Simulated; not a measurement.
TiW2C2O2:
```
CELL_PARAMETERS angstrom
      2.94606     0.00000     0.00000
     -1.47303     2.55136     0.00000
      0.00000     0.00000    42.00000
ATOMIC_POSITIONS crystal
  O  0.66667 0.33333 0.40924
  W  0.33333 0.66667 0.43812
  C  0.66667 0.33333 0.46909
  Ti 0.00000 0.00000 0.50000
  C  0.33333 0.66667 0.53091
  W  0.66667 0.33333 0.56188
  O  0.33333 0.66667 0.59076
```
The layer is periodic in x and y and isolated along z.

Relaxed with PBE.

Q: Decompose the optical modes at Γ and say which are infrared and Raman allowed.

A: Point group -3m: 3A1g + 3A2u + 3Eg + 3Eu. Infrared: A2u, Eu. Raman: A1g, Eg.

Q: Assign frequencies (DFPT, DFT-PBE with PAW potentials).

A: Eg 76, A1g 128, Eu 157, A2u 347, Eg 429, Eu 431, Eu 634, A2u 635, A1g 635, Eg 663, A2u 748, A1g 770 cm⁻¹.

Space group P-3m1 (ordered double-metal MXene-type). The layer was typed in or built on a layer type; whether it exists free-standing was not checked. Symmetry was held in the PBE relaxation; its stability against distortions is not shown here. No spin polarisation was allowed. No Hubbard U is applied. Without spin polarisation and U, an open-shell compound can come out a false metal. As this level gives no gap, phonon frequencies hold no LO–TO term and depend on the k-mesh and smearing (Fermi–Dirac, 0.1 eV here). Scalar-relativistic: spin–orbit coupling is off unless named, which matters more the heavier the elements.

Potentials: the later of the program's two PAW sets.
